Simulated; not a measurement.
## CmPd₃ in the AuCu3-type structure

Method: PBE+U (U_eff = 4 eV on Cm 5f), scalar-relativistic; collinear spin; PAW, 420 eV, 8×8×4 k-mesh, Gaussian smearing of 0.05 eV. The datasets are the program's generated set soft_2.

```xyz
8
Lattice="4.1831 0.0000 0.0000 0.0000 4.1831 4.1831 0.0000 0.0000 8.3662" Properties=species:S:1:pos:R:3 pbc="T T T"
Cm    0.0000    0.0000    0.0000
Pd    0.0000    2.0915    2.0915
Pd    2.0915    2.0915    8.3662
Pd    2.0915    0.0000    2.0915
Cm    0.0000    0.0000    4.1831
Pd    0.0000    2.0915    6.2746
Pd    2.0915    2.0915    4.1831
Pd    2.0915    0.0000    6.2746
```

The compound is reported in the structure type of the start.

Magnetic state: antiferromagnetic, site spin moments Cm 6.82, -6.82 μB.

The run above is the reference. The same cell was run again with other input settings; several of them aren't fit for production, so the rows show the settings' effect and aren't properties of the material.

| keys changed | outcome | ΔE (meV/atom) | P (GPa) | gap on the mesh (eV) | cell moment (μB) | largest force component (eV/Å) | SCF iterations | rough core-seconds | new warnings |
| --- | --- | --- | --- | --- | --- | --- | --- | --- | --- |
| none (reference) | converged | 0.0 | 0.0 | metal | 0.00 | 0.000 | – | – | – |
| scf.algorithm: "direct_min"; accuracy: "medium"; kpoints.mp_grid.grid: [8, 8, 4] → [4, 4, 2] | converged | -3.7 | 0.3 | metal | 0.00 | 0.000 | 11 | 130 | – |
| scf.eigensolver.kind: "davidson"; basis.precision: "f64"; scf.convergence.dr2_threshold: 1e-06; scf.occupations.method: "gaussian" → "fermi_dirac"; scf.occupations.width: 0.05 → 0.001 | converged | 0.1 | 0.0 | metal | 0.00 | 0.000 | 22 | 200 | force scf threshold loose; look outside group; minimisation memory short; stress scf threshold loose |

ΔE is the energy with the smearing extrapolated to zero. It is left out where the change alters the Hamiltonian or the spin treatment. The varied runs start from atomic densities (corrected by the program's trained start where that serves), with the default search for lower states unless a row changes it, while the reference went on from a saved state, so a magnet may end in another state whatever the setting.

Problem. What happens with these changes: kpoints.mp_grid.grid: [8, 8, 4] → [4, 4, 2]?

Solution. outcome converged, ΔE (meV/atom) -3.7, P (GPa) 0.3, gap on the mesh (eV) metal, cell moment (μB) 0.00, largest force component (eV/Å) 0.000, SCF iterations 12, rough core-seconds 27.

Of the reference: No spin–orbit coupling, a notable omission for heavy elements. The run wasn't fully tested for a lower electronic state. Site moments are of spin, integrated over atomic spheres.
